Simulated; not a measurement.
A run. Input:

Input:
```yaml
crystal:
  lattice:
    - [4.1195379875, 0.0, 0.0]
    - [-2.0597689938, 3.5676245491, 0.0]
    - [0.0, 0.0, 6.9056950542]
  atoms:
    - { symbol: Ca, position: [0.0, 0.0, 0.0] }
    - { symbol: Zn, position: [0.3333333333, 0.6666666667, 0.6308143485] }
    - { symbol: Zn, position: [0.6666666667, 0.3333333333, 0.3691856515] }
    - { symbol: As, position: [0.3333333333, 0.6666666667, 0.257313363] }
    - { symbol: As, position: [0.6666666667, 0.3333333333, 0.742686637] }
kpoints:
  mp_grid: { grid: [8, 8, 4] }
hamiltonian:
  xc: pbesol
  pseudopotentials: { kind: paw }
scf:
  occupations: { method: fixed }
dielectric: {}
```

Output (shortened):

```
Pseudopotential: Ca, paw, valence charge 10
Pseudopotential: Zn, paw, valence charge 12
Pseudopotential: As, paw, valence charge 15
Functional definition: PBEsol
Crystal: 5 atoms, lattice volume = 101.493 Å³
Basis set: ecut = 420 eV, 1979 PW (Γ), exchange–correlation on 60×60×96 points (8 copies of the dense FFT grid, shifted against one another)
Bands: 39, of which v1, the nominal top of the filled ones, is band 32 counted from 1 (31 counted from 0)
Symmetry: 12 space group operations
k-points: 78 of 256 (irreducible under 2 space group operations, time reversal used)
SCF iter   1: F=—  HF=-17984.861863 eV  |F-HF|=—  |Δ(HF+E_count)|=         —  Δρ=3.74e-3  dr2=1.66e-2  ethr=1.77e-3  ⟨swp⟩=4.4  Hψ=10480  notcnv=0  defer=354
preconditioner: auto → Resta (q_TF=auto, 2.526 Å⁻¹)
SCF iter   2: F=—  HF=-17984.857674 eV  |F-HF|=—  |Δ(HF+E_count)|=   4.19e-3  Δρ=1.58e-3  dr2=3.88e-3  ethr=2.59e-5  ⟨swp⟩=2.7  Hψ=5807  notcnv=0  defer=383
SCF iter   3: F=—  HF=-17984.857186 eV  |F-HF|=—  |Δ(HF+E_count)|=   4.88e-4  Δρ=1.08e-3  dr2=1.25e-3  ethr=6.06e-6  ⟨swp⟩=2.1  Hψ=4270  notcnv=0  defer=390
SCF iter   4: F=—  HF=-17984.856999 eV  |F-HF|=—  |Δ(HF+E_count)|=   1.88e-4  Δρ=4.19e-4  dr2=1.64e-4  ethr=1.95e-6  ⟨swp⟩=2.0  Hψ=4270  notcnv=0  defer=390
SCF iter   5: F=—  HF=-17984.857006 eV  |F-HF|=—  |Δ(HF+E_count)|=   7.54e-6  Δρ=1.48e-4  dr2=2.75e-5  ethr=2.57e-7  ⟨swp⟩=2.0  Hψ=4211  notcnv=0  defer=281
SCF iter   6: F=—  HF=-17984.857019 eV  |F-HF|=—  |Δ(HF+E_count)|=   1.32e-5  Δρ=4.06e-5  dr2=2.16e-6  ethr=4.30e-8  ⟨swp⟩=2.1  Hψ=4339  notcnv=0  defer=217
SCF iter   7: F=—  HF=-17984.857020 eV  |F-HF|=—  |Δ(HF+E_count)|=   5.38e-7  Δρ=1.50e-5  dr2=2.63e-7  ethr=3.38e-9  ⟨swp⟩=2.0  Hψ=5306  notcnv=0  defer=192
SCF iter   8: F=—  HF=-17984.857020 eV  |F-HF|=—  |Δ(HF+E_count)|=   2.54e-7  Δρ=4.38e-6  dr2=2.58e-8  ethr=4.11e-10  ⟨swp⟩=2.3  Hψ=4588  notcnv=0  defer=193
SCF iter  11: F=-17984.857020 eV  HF=-17984.857020 eV  |F-HF|=7.28e-12  |Δ(HF+E_count)|=  2.18e-11  Δρ=9.13e-8  dr2=6.28e-12  ethr=1.00e-12  ⟨swp⟩=10.1  Hψ=12285  notcnv=0
SCF 1 converged in 11 iterations: F = -17984.857020 eV  dr2 = 6.28e-12
NSCF: frozen V_eff on 2 k-points
DFPT response loops at Γ: preconditioner auto → Resta (q_TF=auto, 2.526 Å⁻¹)  ε∞=11.5 (no band partly filled) …
── the response to a field inside a basis, on 14×14×8 k-points: an SCF that follows is theirs, and a resumed run solves both again ──
Crystal: 5 atoms, lattice volume = 101.493 Å³
Bands: 33, of which v1, the nominal top of the filled ones, is band 32 counted from 1 (31 counted from 0)
k-points: 420
SCF iter   1: F=—  HF=-17984.823248 eV  |F-HF|=—  |Δ(HF+E_count)|=         —  Δρ=2.39e-4  dr2=3.37e-5  ethr=1.00e-1
preconditioner: auto → Resta (q_TF=auto, 2.526 Å⁻¹)
SCF iter   2: F=—  HF=-17984.823253 eV  |F-HF|=—  |Δ(HF+E_count)|=   5.08e-6  Δρ=1.64e-4  dr2=1.58e-5  ethr=5.27e-8
SCF iter   3: F=—  HF=-17984.823255 eV  |F-HF|=—  |Δ(HF+E_count)|=   1.97e-6  Δρ=5.55e-5  dr2=1.95e-6  ethr=2.46e-8
SCF iter   4: F=—  HF=-17984.823253 eV  |F-HF|=—  |Δ(HF+E_count)|=   1.64e-6  Δρ=1.47e-5  dr2=2.29e-7  ethr=3.04e-9
SCF iter   5: F=—  HF=-17984.823253 eV  |F-HF|=—  |Δ(HF+E_count)|=   7.53e-8  Δρ=1.06e-5  dr2=1.01e-7  ethr=3.58e-10
SCF iter   6: F=-17984.823253 eV  HF=-17984.823253 eV  |F-HF|=2.59e-9  |Δ(HF+E_count)|=   2.61e-8  Δρ=3.56e-6  dr2=1.89e-8  ethr=1.58e-10
SCF 1 converged in 6 iterations: F = -17984.823253 eV  dr2 = 1.89e-8
DFPT response loops at Γ: preconditioner auto → Resta (q_TF=auto, 2.526 Å⁻¹)  ε∞=11.0 (no band partly filled) …
SCF converged after 11 iterations
Free energy (F): -17984.857020 eV
Harris-Foulkes:  -17984.857020 eV  (|F-HF|=7.28e-12)
Internal energy: -17984.857020 eV  (E = F + TS)
E sigma→0 (E₀):  -17984.857020 eV
Fermi energy:    9.685344 eV
--- Per-component energies (eV) ---
  E_band       = -527.120325
  E_kinetic    = 750.431507
  E_local      = -7852.324431  (includes V_loc(G=0)·N_el)
  E_nonlocal   = -43.394265
  E_hartree    = 3724.053129
  E_xc         = -566.917321
  E_vxc        = -437.020491  (∫ρ·V_xc dr)
  E_paw        = -8003.359667  (= ΣΔE_a)
  E_vpaw       = -392.918341  (= ΣTr[D̂ρ^β])
  E_aug_tail   = -0.000702  (compensation charges beyond the density's cutoff)
  E_ewald      = -5996.991631
  E_core_change = 3.646362  (= ΣΔE_core)
  E_smearing   =  0.000000  (= −TS)
  E_closure    = 0.000000  (closes the sum)
  Σ components = -17984.857020   (vs F -17984.857020, Δ=0.00e0)
  [band-id]    e_kinetic+e_local+e_nonlocal+2·e_hartree+e_vxc+e_vpaw+e_augmentation_tail = -527.120466   (vs E_band -527.120325, Δ=-1.42e-4)
--- Band table (eV; the first three rows and the last of 78) ---
  k-point 0: bands = ["-31.1563", "-25.4983", "-25.4983", "-25.4981", "-25.4981", "-25.4893", "-25.4891", "-25.4856", "-25.4856", "-25.4852", "-25.4852", "-12.3316", "-12.2452", "-12.2452", "-2.6918", "-1.4939", "2.0097", "2.0097", "2.0672", "2.0672", …
  k-point 1: bands = ["-31.1563", "-25.4984", "-25.4984", "-25.4980", "-25.4980", "-25.4893", "-25.4891", "-25.4855", "-25.4855", "-25.4852", "-25.4852", "-12.3319", "-12.2452", "-12.2452", "-2.5773", "-1.6677", "2.0058", "2.0058", "2.0692", "2.0692", …
  k-point 2: bands = ["-31.1563", "-25.4984", "-25.4984", "-25.4979", "-25.4979", "-25.4892", "-25.4892", "-25.4854", "-25.4854", "-25.4853", "-25.4853", "-12.3322", "-12.2452", "-12.2452", "-2.3974", "-1.9048", "2.0020", "2.0020", "2.0713", "2.0713", …
  k-point 77: bands = ["-31.1509", "-25.4982", "-25.4980", "-25.4979", "-25.4973", "-25.4887", "-25.4887", "-25.4855", "-25.4854", "-25.4852", "-25.4851", "-12.3204", "-12.3064", "-12.2835", "-1.5172", "-1.2267", "2.0820", "2.1076", "2.1507", "2.2037", …
--- Dielectric response (ions clamped): 3 representative field directions + reference, inside a basis on a mesh of 1568 k-points (Σ response iterations 21) ---
  ε∞ (high-frequency dielectric tensor):
       13.515056     0.000000     0.000000
        0.000000    13.515056     0.000000
        0.000000     0.000000    12.621314
  Born effective charges Z* (e; rows j = field, columns β = displacement):
    site 0:
         2.32649    0.00000    0.00000
         0.00000    2.32649    0.00000
         0.00000    0.00000    3.48108
    site 1:
         1.97949    0.00000    0.00000
         0.00000    1.97949    0.00000
         0.00000    0.00000    1.60166
    site 2:
         1.97949    0.00000    0.00000
         0.00000    1.97949    0.00000
         0.00000    0.00000    1.60166
    site 3:
        -3.14273    0.00000    0.00000
         0.00000   -3.14273    0.00000
         0.00000    0.00000   -3.34220
    site 4:
        -3.14273    0.00000    0.00000
         0.00000   -3.14273    0.00000
         0.00000    0.00000   -3.34220
  Z* charge neutrality: 8.536e-3 e pre-enforcement
  solved inside a basis spanned on kpoints, on 14×14×8 k-points transformed towards the longest dipole …
```

Cost: about 10 core-minutes (a rough figure) on shared cores.

Space group P-3m1. The first step of the workflow began from a Materials Project structure, measured or hypothetical; the Crystallography Open Database files this formula in space group No. 164, but the cells were not matched. Whether it is the stable phase at ambient conditions was not checked. The PBEsol relaxation kept the symmetry of its start; whether a distortion lowers the energy is not shown. Scalar-relativistic: spin–orbit coupling is off unless named, which matters more the heavier the elements.

Potentials: the later of the program's two PAW sets.

The program is a plane-wave DFT code.
